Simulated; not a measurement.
In the unnamed program at the PBE level (PAW), BAsO4 in the tetragonal phase (I-4; B on 2d, As on 2a, O on 8g) relaxes to a = 4.576 Å, c = 6.863 Å. B has 4 nearest neighbours from 1.48 Å (tetrahedral); As has 4 nearest neighbours from 1.71 Å (tetrahedral). Its formation energy from the elements is -1648 meV/atom, with no fitted shifts.

The Kohn–Sham gap is 4.45 eV (indirect). The valence maximum lies at M and the conduction minimum at Γ.

The workflow started from a Materials Project entry (that database holds measured and hypothetical structures alike); the Crystallography Open Database files this formula in space group No. 82, but the cells were not matched. Its standing as an ambient phase is unchecked. The cell was relaxed with PBE under the symmetry of its start; its stability against distortions is not shown here. The references are the lowest solids computed at this level, not always the standard phases (solids in place of the gases). Scalar-relativistic: spin–orbit coupling is off unless named, which matters more the heavier the elements.

Potentials: the earlier of the program's two PAW sets.
